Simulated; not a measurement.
**CrB-type RaGe**

Computed with an electronic-structure code (plane waves, PAW, 600 eV cutoff): PBE, scalar-relativistic, no spin polarisation, Γ-centred 8×8×8 mesh, 0.05 eV Gaussian smearing; PAW files: the program's generated set soft_2.

```
Ra Ge
1.0
     2.58573   -6.38550    0.00000
     2.58573    6.38550    0.00000
     0.00000    0.00000    4.41547
Ra Ge
2 2
Direct
  0.86246 0.13754 0.25000
  0.13754 0.86246 0.75000
  0.56137 0.43863 0.25000
  0.43863 0.56137 0.75000
```

This is a trial structure made by placing the elements on a prototype's sites, so it needn't be the stable form.

The geometry was relaxed with PBE to a residual pressure of 0.0 GPa and stays fixed; the gap of the first row includes a band path, the others are on their meshes. A negative pressure means that the level wants a smaller cell.

```csv
level,k-mesh,gap (eV),P (GPa),rough cost (core-min)
PBE,8×8×8,metal,0.0,–
```

Problem. What do the gap and the pressure become under PBEsol (8×8×8)?

Solution. Gap zero (metallic), pressure -1.8 GPa; cost about 70 core-seconds.

Problem. And under LDA (8×8×8): gap, pressure?

Solution. Gap zero (metallic), pressure -2.8 GPa; cost about 70 core-seconds.

**Reading the ladder.**

The pressures rise from LDA over PBEsol to PBE. The gradient terms favour an uneven density and so weaken the binding; PBEsol's are smaller than PBE's, and LDA has none.

No row holds spin–orbit coupling, which matters for elements this heavy.

Pressures are a third of the stress tensor's trace; costs are rough, on shared cores.
